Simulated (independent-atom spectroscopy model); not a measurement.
Simulated: specular X-ray reflectivity by Parratt recursion with Névot-Croce roughness and Henke factors; no beam divergence or background; θ is the grazing angle of incidence, not 2θ. Photon energy 10000 eV (λ = 1.2398 Å).

Problem. A film of Nb₂O₅ lies on Al₂O₃ (density 3.95 g/cm³, roughness 0.29 nm). What thickness, density and surface roughness give this curve?

```tsv
θ (°)	log₁₀ R
0.07	-0.01
0.09	-0.01
0.11	-0.01
0.13	-0.02
0.15	-0.02
0.17	-0.03
0.19	-0.03
0.21	-0.05
0.23	-0.11
0.25	-0.65
0.27	-0.88
0.29	-1.23
0.31	-1.36
0.33	-1.52
0.35	-1.75
0.37	-1.82
0.39	-1.92
0.41	-2.12
0.43	-2.22
0.45	-2.25
0.47	-2.39
0.49	-2.55
0.51	-2.58
0.53	-2.63
0.55	-2.78
0.57	-2.90
0.59	-2.91
0.61	-2.96
0.63	-3.11
0.65	-3.21
0.67	-3.20
0.69	-3.26
0.71	-3.41
0.73	-3.50
0.75	-3.49
0.77	-3.53
0.79	-3.68
0.81	-3.78
0.83	-3.76
0.85	-3.79
0.87	-3.94
0.89	-4.05
0.91	-4.02
0.93	-4.04
0.95	-4.19
0.97	-4.32
0.99	-4.28
1.01	-4.28
1.03	-4.43
1.05	-4.58
1.07	-4.54
1.09	-4.52
1.11	-4.65
1.13	-4.84
1.15	-4.81
1.17	-4.76
1.19	-4.87
1.21	-5.09
1.23	-5.09
1.25	-5.00
```

Solution. The curve was made with thickness 41.9 nm, density 4.5 g/cm³ and roughness 0.7 nm. In a fit the fringe spacing fixes the thickness, the fringe contrast, and the critical angle where the film's is the higher one, the density, and the decay at high angle the roughness. Three successive clear minima on this grid, from 1.05° to 1.23°, give λ/(2Δsin θ) ≈ 39 nm without a refraction correction.
